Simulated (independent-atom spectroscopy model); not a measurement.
## X-ray reflectivity of Pd / V / Ni / Al₂O₃

Simulated: specular X-ray reflectivity by Parratt recursion with Névot-Croce roughness and Henke factors; no beam divergence or background; θ is the grazing angle of incidence, not 2θ. Photon energy 17479.3 eV; layers from the top.

```
layer  density (g/cm³)  thickness (nm)  roughness of its top (nm)
   Pd            11.19            5.63                       0.35
    V             5.36            1.71                       0.57
   Ni             7.64            1.75                       0.16
Al₂O₃             3.95       substrate                       0.58
```

```
θ (°)  log₁₀ R
  0.1    -0.01
 0.15    -0.08
  0.2    -0.35
 0.25    -0.93
  0.3    -1.50
 0.35    -1.79
  0.4    -2.29
 0.45    -3.64
  0.5    -2.82
 0.55    -2.52
  0.6    -2.63
 0.65    -3.07
  0.7    -4.14
 0.75    -4.14
  0.8    -3.65
 0.85    -3.66
  0.9    -3.93
 0.95    -4.37
    1    -4.69
 1.05    -4.63
  1.1    -4.57
 1.15    -4.66
  1.2    -4.96
 1.25    -5.46
  1.3    -5.45
 1.35    -5.15
  1.4    -5.11
 1.45    -5.36
  1.5    -6.05
 1.55    -6.86
  1.6    -5.85
 1.65    -5.64
  1.7    -5.75
 1.75    -6.19
  1.8    -7.49
 1.85    -6.75
  1.9    -6.27
 1.95    -6.23
    2    -6.46
 2.05    -7.03
  2.1    -7.41
 2.15    -6.91
  2.2    -6.73
 2.25    -6.81
  2.3    -7.11
 2.35    -7.47
  2.4    -7.40
 2.45    -7.21
  2.5    -7.20
 2.55    -7.35
```

The reflectivity stays below one half from 0.2° on. Away from its ends the grid shows 8 minima deeper than 0.02 in log₁₀ R, and log₁₀ R is -7.3 at 2.55°.
